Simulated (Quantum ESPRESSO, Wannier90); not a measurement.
## SnS₂ monolayer, plane waves to Wannier functions

```
begin unit_cell_cart
ang
    3.6758497919    0.0000000000    0.0000000000
   -1.8379248960    3.1833793003    0.0000000000
    0.0000000000    0.0000000000   16.9219867495
end unit_cell_cart
begin atoms_frac
Sn   0.3333333333 -0.3333333333  0.0000109375
S    0.0000000000  0.0000000000 -0.0863369885
S   -0.3333333333  0.3333333333  0.0863369885
end atoms_frac
```

Structure: Materials Project mp-9984, symmetrised, not relaxed again. Computed values, not measurements, from PBEsol: Quantum ESPRESSO (norm-conserving PseudoDojo potentials, cutoff 58 Ry, spinors with spin-orbit coupling) on a Γ-centred 12×12×1 mesh, then Wannier90. Density: 12×12×1 mesh, cold smearing 0.01 Ry. The layer is cut from the bulk entry, unrelaxed, and repeats every 16.9 Å along c.

A tight-binding model is made by disentanglement and projection with no localisation steps (num_iter = 0), so the 24 orbitals stay atom-like: hydrogen-like Sn: s;p; S: s;p, axes along x, y, z; frozen window up to 5.93 eV relative to the valence-band maximum. It follows pw.x to 0.7 meV rms for states up to 2.6 eV relative to the valence-band maximum. Matrix elements depend on this choice of orbitals and windows.

The 45 largest hoppings ⟨m,0|H|n,R⟩ between different sites (one of each Hermitian pair; signs follow the real orbitals' lobes; the list may end inside a set of equal values):

| m | n | R | distance of the centres (Å) | t (eV) | Im t (eV) |
|---|---|---|---|---|---|
| Sn1 py↑ | S3 py↑ | 1 0 0 | 2.64 | 1.620 | 0.000 |
| Sn1 py↓ | S3 py↓ | 1 0 0 | 2.64 | 1.620 | 0.000 |
| S2 py↑ | Sn1 py↑ | 0 1 0 | 2.64 | 1.619 | 0.000 |
| S2 py↓ | Sn1 py↓ | 0 1 0 | 2.64 | 1.619 | 0.000 |
| Sn1 pz↑ | S3 py↑ | 1 0 0 | 2.64 | 1.580 | 0.000 |
| Sn1 pz↓ | S3 py↓ | 1 0 0 | 2.64 | 1.580 | 0.000 |
| S2 py↑ | Sn1 pz↑ | 0 1 0 | 2.64 | 1.579 | 0.000 |
| S2 py↓ | Sn1 pz↓ | 0 1 0 | 2.64 | 1.579 | 0.000 |
| Sn1 s↑ | S3 py↑ | 1 0 0 | 2.64 | 1.550 | 0.000 |
| Sn1 s↓ | S3 py↓ | 1 0 0 | 2.64 | 1.550 | 0.000 |
| S2 py↑ | Sn1 s↑ | 0 1 0 | 2.64 | -1.550 | 0.000 |
| S2 py↓ | Sn1 s↓ | 0 1 0 | 2.64 | -1.550 | 0.000 |
| Sn1 py↑ | S3 pz↑ | 1 0 0 | 2.60 | 1.458 | 0.000 |
| Sn1 py↓ | S3 pz↓ | 1 0 0 | 2.60 | 1.458 | 0.000 |
| S2 pz↑ | Sn1 py↑ | 0 1 0 | 2.60 | 1.458 | 0.000 |
| S2 pz↓ | Sn1 py↓ | 0 1 0 | 2.60 | 1.458 | 0.000 |
| Sn1 py↑ | S3 s↑ | 1 0 0 | 2.57 | -1.454 | 0.000 |
| Sn1 py↓ | S3 s↓ | 1 0 0 | 2.57 | -1.454 | 0.000 |
| S2 s↑ | Sn1 py↑ | 0 1 0 | 2.57 | 1.454 | 0.000 |
| S2 s↓ | Sn1 py↓ | 0 1 0 | 2.57 | 1.454 | 0.000 |
| Sn1 pz↑ | S3 px↑ | 1 -1 0 | 2.61 | 1.368 | 0.000 |
| Sn1 pz↓ | S3 px↓ | 1 -1 0 | 2.61 | 1.368 | 0.000 |
| S3 px↑ | Sn1 pz↑ | 0 1 0 | 2.61 | -1.368 | 0.000 |
| S3 px↓ | Sn1 pz↓ | 0 1 0 | 2.61 | -1.368 | 0.000 |
| S2 px↑ | Sn1 pz↑ | 0 0 0 | 2.61 | 1.368 | 0.000 |
| S2 px↓ | Sn1 pz↓ | 0 0 0 | 2.61 | 1.368 | 0.000 |
| Sn1 pz↑ | S2 px↑ | 1 0 0 | 2.61 | -1.368 | 0.000 |
| Sn1 pz↓ | S2 px↓ | 1 0 0 | 2.61 | -1.368 | 0.000 |
| S3 px↑ | Sn1 s↑ | 0 1 0 | 2.61 | -1.343 | 0.001 |
| S3 px↓ | Sn1 s↓ | 0 1 0 | 2.61 | -1.343 | -0.001 |
| Sn1 s↑ | S3 px↑ | 1 -1 0 | 2.61 | 1.343 | -0.001 |
| Sn1 s↓ | S3 px↓ | 1 -1 0 | 2.61 | 1.343 | 0.001 |
| S2 px↑ | Sn1 s↑ | 0 0 0 | 2.61 | -1.342 | -0.001 |
| S2 px↓ | Sn1 s↓ | 0 0 0 | 2.61 | -1.342 | 0.001 |
| Sn1 s↑ | S2 px↑ | 1 0 0 | 2.61 | 1.342 | 0.001 |
| Sn1 s↓ | S2 px↓ | 1 0 0 | 2.61 | 1.342 | -0.001 |
| Sn1 px↑ | S3 pz↑ | 1 -1 0 | 2.60 | 1.263 | 0.001 |
| Sn1 px↓ | S3 pz↓ | 1 -1 0 | 2.60 | 1.263 | -0.001 |
| S3 pz↑ | Sn1 px↑ | 0 1 0 | 2.60 | -1.263 | -0.001 |
| S3 pz↓ | Sn1 px↓ | 0 1 0 | 2.60 | -1.263 | 0.001 |
| Sn1 px↑ | S2 pz↑ | 1 0 0 | 2.60 | -1.263 | 0.001 |
| Sn1 px↓ | S2 pz↓ | 1 0 0 | 2.60 | -1.263 | -0.001 |
| S2 pz↑ | Sn1 px↑ | 0 0 0 | 2.60 | 1.263 | -0.001 |
| S2 pz↓ | Sn1 px↓ | 0 0 0 | 2.60 | 1.263 | 0.001 |
| S3 s↑ | Sn1 px↑ | 0 1 0 | 2.57 | 1.259 | 0.002 |
